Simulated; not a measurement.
Consider the following.

Co4N:
```
Co4N
1.0
    3.66973     0.00000     0.00000
    0.00000     3.66973     0.00000
    0.00000     0.00000     3.66973
Co N
4 1
Direct
  0.50000   0.00000   0.00000
  0.00000   0.50000   0.00000
  0.00000   0.00000   0.50000
  0.50000   0.50000   0.50000
  0.00000   0.00000   0.00000
```
The run is spin-polarised; directions of the spins, atom by atom: ↑ ↑ ↑ ↑ 0.

This is the PBEsol-relaxed structure.

Q: All from PBEsol (plane waves, PAW), unless another level is named. Give the electronic character.

A: metallic (no gap).

Q: Give the formation energy from the elements (no fitted shifts).

A: 0.031 eV/atom.

Q: What about the density of states at the Fermi level?

A: 1.6 states/eV per atom (mean over ±0.08 eV).

Space group Pm-3m. The first step of the workflow began from a Materials Project structure, measured or hypothetical; the Crystallography Open Database copy checked does not list it. Whether it is the stable phase at ambient conditions was not checked. Symmetry was held in the PBEsol relaxation; whether a distortion lowers the energy is not shown. Spin order of the final state: ferromagnetic, chosen from 5 collinear starts compared on coarse meshes (ties went to the first, and starts can fall back to one state), not a proven ground state. No Hubbard U is applied. The references are the lowest solids computed at this level, not always the standard phases (solids in place of the gases).

Potentials: the later of the program's two PAW sets.
